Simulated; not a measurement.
According to the unnamed program at the LDA level (PAW), ZrO2 in the orthorhombic phase (Pnma; Zr on 4c, O on 4c, O on 4c) relaxes to a = 10.206 Å, b = 3.427 Å, c = 3.766 Å. O on 4c has 3 nearest neighbours from 2.07 Å (trigonal planar). Its formation energy from the elements is -3.60 eV/atom, with no fitted shifts.

It is gapped at this level: 3.39 eV (indirect).

The first step of the workflow began from a Materials Project structure, measured or hypothetical; the Crystallography Open Database copy checked does not list it. It is not the phase usual at ambient conditions (space group No. 14). Symmetry was held in the LDA relaxation; its stability against distortions is not shown here. The run is not spin-polarised. The references are the lowest solids computed at this level, not always the standard phases (solids in place of the gases). Spin–orbit coupling is left out wherever it is not named.

Potentials: the later of the program's two PAW sets.
